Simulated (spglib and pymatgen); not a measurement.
**Ti2Pd in I4/mmm**

Space group I4/mmm (No. 139); a = b = 3.1074 Å, c = 9.9146 Å, α = β = γ = 90.00°

```json
[
 {"atom": "Ti", "site": "4e", "symmetry": "4mm", "x": "0.0000", "y": "0.0000", "z": "0.3357"},
 {"atom": "Pd", "site": "2a", "symmetry": "4/mmm", "x": "0.0000", "y": "0.0000", "z": "0.0000"}
]
```

Decompose the zone-centre vibrations into irreducible representations and say which are IR or Raman active.

Point group 4/mmm, 3 atoms in the primitive cell, 9 modes. Γ = A1g + Eg + 2A2u + 2Eu. Acoustic: A2u + Eu. IR active: A2u + Eu. Raman active: A1g + Eg. Silent: none. (Labels as in phonopy's character tables, standard setting.)

Coordinates from mp-13164 of the Materials Project (computed, not measured). Worked out with spglib and pymatgen to 0.01 Å.
